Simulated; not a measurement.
## A plane-wave run on ThS2

Input file of the program:

```yaml
crystal:
  lattice:
    - [7.315299, 0.0, 0.0]
    - [0.0, 4.3014, 0.0]
    - [0.0, 0.0, 8.672258]
  atoms:
    - { symbol: Th, position: [0.24745, 0.25, 0.11982] }
    - { symbol: Th, position: [0.25255, 0.75, 0.61982] }
    - { symbol: Th, position: [0.74745, 0.25, 0.38018] }
    - { symbol: Th, position: [0.75255, 0.75, 0.88018] }
    - { symbol: S, position: [0.8597, 0.25, 0.0698] }
    - { symbol: S, position: [0.6403, 0.75, 0.5698] }
    - { symbol: S, position: [0.3597, 0.25, 0.4302] }
    - { symbol: S, position: [0.1403, 0.75, 0.9302] }
    - { symbol: S, position: [0.9703, 0.25, 0.6662] }
    - { symbol: S, position: [0.5297, 0.75, 0.1662] }
    - { symbol: S, position: [0.4703, 0.25, 0.8338] }
    - { symbol: S, position: [0.0297, 0.75, 0.3338] }
  symmetry: { tolerance: 0.0003 }
kpoints:
  mp_grid: { grid: [4, 6, 3], shift: [0, 0, 0] }
  band_path:
    path:
      - [0.0, 0.0, 0.0]
      - [0.5, 0.0, 0.0]
      - [0.5, 0.5, 0.0]
      - [0.0, 0.5, 0.0]
      - [0.0, 0.0, 0.0]
      - [0.0, 0.0, 0.5]
      - [0.5, 0.0, 0.5]
      - [0.5, 0.5, 0.5]
      - [0.0, 0.5, 0.5]
      - [0.0, 0.0, 0.5]
      - [0.5, 0.0, 0.0]
    npoints: 6
magnetization:
  spin_polarized: false
scf:
  occupations: { method: cold, width: 0.0886 }
  lower_state_search: "off"
  max_iter: 200
hamiltonian:
  pseudopotentials: { kind: paw }
  xc: r2scan
basis:
  ecutwfc: 500
  fft_grid_basis: typed
output:
  forces: true
  stress: true
  eigenvalues: true
  bader: true
  populations: true
  elf: true
  write_potential: true
  volumetric_format: npy
  dos:
    e_range: [-12, 8]
    de: 0.05
    projected: { site_lists: { S: [S], Th: [Th] } }
checkpoint:
  read: saved_state
```

The saved state is an earlier solution for the same cell, perhaps on another mesh. 

Output (shortened):

```
Pseudopotentials: kind: paw
Pseudopotential: Th, paw, valence charge 12, recommended cutoff 500 eV (meta_gga), Th.paw
Pseudopotential: S, paw, valence charge 6, recommended cutoff 500 eV (meta_gga), S.paw
Functional definition: r2SCAN
  exchange = r2scan_x(k0 = k0, k1 = k1, a1 = a1)
  correlation = r2scan_c
Crystal: 12 atoms, lattice volume = 272.882 Å³
Basis set: ecut = 500 eV, 6899 PW (Γ), exchange–correlation on 216×128×256 points (64 copies of the dense FFT grid, shifted against one another)
Bands: 60, of which v1, the nominal top of the filled ones, is band 48 counted from 1 (47 counted from 0)
Symmetry: 8 space group operations
Space group: Pnma (ITA 62), of the structure as read, at distance tolerance 1.9e-3 Å
k-points: 24 of 72
Initial density: read from a saved state, or passed on in memory by an earlier SCF of this step, an earlier step, the calling program or the single point that the run made first
Functional: x = r2scan, c = r2scan; τ floored in thin density (d = 2e-4 eV/Å³)
SCF iter   1: F=—  Δρ=1.36e-3  dr2=2.71e-4  dr2_τ=2.22e-3
SCF iter   2: F=—  S|Δr|=    0.00e0  Δρ=6.93e-4  dr2=6.72e-5  dr2_τ=5.15e-4
SCF iter   3: F=—  S|Δr|=    0.00e0  Δρ=3.50e-5  dr2=3.48e-6  dr2_τ=5.19e-7
SCF iter   4: F=—  S|Δr|=    0.00e0  Δρ=1.30e-5  dr2=6.60e-7  dr2_τ=1.17e-7
SCF iter   5: F=-60252.3617 eV  S|Δr|=    0.00e0  Δρ=3.31e-6  dr2=2.69e-8  dr2_τ=3.59e-9
Free energy (F): -60252.3617 eV
Harris-Foulkes:  -60252.3617 eV  (|F-HF|=1.89e-8)
Internal energy: -60252.3617 eV  (E = F + TS)
E sigma→0 (E₀):  -60252.3617 eV
Fermi energy:    11.3003 eV
--- Forces (eV/Å), atoms counted from 1 ---
  atom   1  Th     0.0507     0.0000    -0.1087
  atom   2  Th    -0.0507     0.0000    -0.1087
  atom   3  Th     0.0507     0.0000     0.1087
  atom   4  Th    -0.0507     0.0000     0.1087
  atom   5  S      0.0070     0.0000    -0.0278
  atom   6  S     -0.0070     0.0000    -0.0278
  atom   7  S      0.0070     0.0000     0.0278
  atom   8  S     -0.0070     0.0000     0.0278
  atom   9  S      0.0365     0.0000    -0.0887
  atom  10  S     -0.0365     0.0000    -0.0887
  atom  11  S      0.0365     0.0000     0.0887
  atom  12  S     -0.0365     0.0000     0.0887
--- Stress (GPa, compression-positive) ---
       -0.7820       0.0000       0.0000
        0.0000      -0.7699       0.0000
        0.0000       0.0000      -0.8464
  P = ⅓ Tr σ = -0.7994 GPa (-7.994 kbar)
```

Origin: a database entry at a rescaled volume.

Time and hardware: the run behind this (12 atoms in its input) took 3.2 min on one thread (processor not recorded). The program was a development build.
